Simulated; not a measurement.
One stationary structure of Ti. Space group P6₃/mmc (No. 194), hcp (Mg type). All values below come from r2SCAN (plane waves to 500 eV, PAW, scalar-relativistic).

```cif
data_Ti2
_chemical_formula_sum 'Ti2'
_space_group_name_H-M_alt 'P 1'
_space_group_IT_number 1
_cell_length_a 2.93591
_cell_length_b 2.93591
_cell_length_c 4.63642
_cell_angle_alpha 90.000
_cell_angle_beta 90.000
_cell_angle_gamma 120.000
loop_
_space_group_symop_operation_xyz
  'x, y, z'
loop_
_atom_site_label
_atom_site_type_symbol
_atom_site_fract_x
_atom_site_fract_y
_atom_site_fract_z
_atom_site_occupancy
Ti1 Ti 0.33333 0.66667 0.75000 1
Ti2 Ti 0.66667 0.33333 0.25000 1
```

```yaml
volume_per_atom: 17.30 Å³
density: 4.59 g/cm³
band_gap: zero (metallic)
Density of states at the Fermi level: about 0.85 states/eV/atom (0.05 eV Fermi–Dirac broadening, 18×18×10 k-mesh)
shortest_distances: Ti–Ti 2.87 Å
k-mesh: 18×18×10
```

The calculation was run without spin polarisation, so magnetism was not tested.

The run could not lose the symmetry of its start; a randomly shaken copy of 2 atoms returns to this structure.

All atoms sit on sites fixed by symmetry, so only the cell could relax.
